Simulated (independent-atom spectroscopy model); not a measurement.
DyV₂Co₁₀: ion backscattering

Material: DyV₂Co₁₀, density 8.76 g/cm³ (from a DFT-relaxed cell). Simulated ion backscattering from a thin film (Rutherford cross sections with L'Ecuyer screening, mean atomic weights, no energy loss or resonances); ideal resolution, and atoms about as light as the ion give no peak.

Conditions: 2.3 MeV ⁴He ions, scattering angle 170°.

```
energy (keV)  assignment  relative intensity  kinematic factor  cross section (b/sr)
        1683           V                14.5            0.7316                 0.518
        1756          Co               100.0            0.7634                 0.716
        2086          Dy                59.7            0.9068                  4.28
```

**Question.** How do the shares of the listed intensity compare with the atomic fractions?

**Answer.** Co: 57.4 % of the intensity, 76.9 % of the atoms; Dy: 34.3 % of the intensity, 7.7 % of the atoms; V: 8.3 % of the intensity, 15.4 % of the atoms. The Rutherford cross section grows roughly as Z².
